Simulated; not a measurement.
SiGe:
```
SiGe
1.0
    1.96046     1.13187     6.39176
   -1.96046     1.13187     6.39176
    0.00000    -2.26375     6.39176
Si Ge
2 2
Direct
  0.93885   0.93885   0.93885
  0.06115   0.06115   0.06115
  0.43593   0.43593   0.43593
  0.56407   0.56407   0.56407
```

Relaxed with PBEsol. Special points in fractions of this cell's reciprocal vectors: Γ (0.000, 0.000, 0.000); T (0.500, 0.500, 0.500); H2 (0.812, 0.188, 0.500); H0 (0.500, -0.188, 0.188); L (0.500, 0.000, 0.000); S0 (0.344, -0.344, 0.000); S2 (0.656, 0.000, 0.344); F (0.500, 0.000, 0.500).

Task: List the band energies nearest the valence-band maximum at these points for PBEsol with spin–orbit coupling in a plane-wave PAW code.

Result: In eV from the valence-band maximum; about four levels below and three above (degenerate sets whole), none deeper than 8.9 eV; points with the same levels are listed once.

```
k                     below                above
--  -----------------------  -------------------
Γ     -0.03 -0.03 0.00 0.00  0.82 0.82 1.58 1.58
T   -0.85 -0.85 -0.82 -0.82  1.23 1.23 1.29 1.29
H2  -2.58 -2.58 -2.41 -2.41  1.40 1.40 2.01 2.01
L   -2.42 -2.42 -2.34 -2.34  1.33 1.33 1.40 1.40
S0  -2.76 -2.76 -2.35 -2.35  1.25 1.25 3.18 3.18
F   -1.42 -1.42 -1.30 -1.30  0.27 0.27 0.61 0.61
```

Space group R-3m. The start of the workflow was typed in or built on a structure type; neither database checked (COD, Materials Project) lists it. Whether it is the stable phase at ambient conditions was not checked. The PBEsol relaxation kept the symmetry of its start; of distortions, only those at the zone centre were tested.

Potentials: the earlier of the program's two PAW sets. The files were generated under PBE; for other functionals the program regenerates the frozen cores, and for LDA and PBEsol the local potential too.
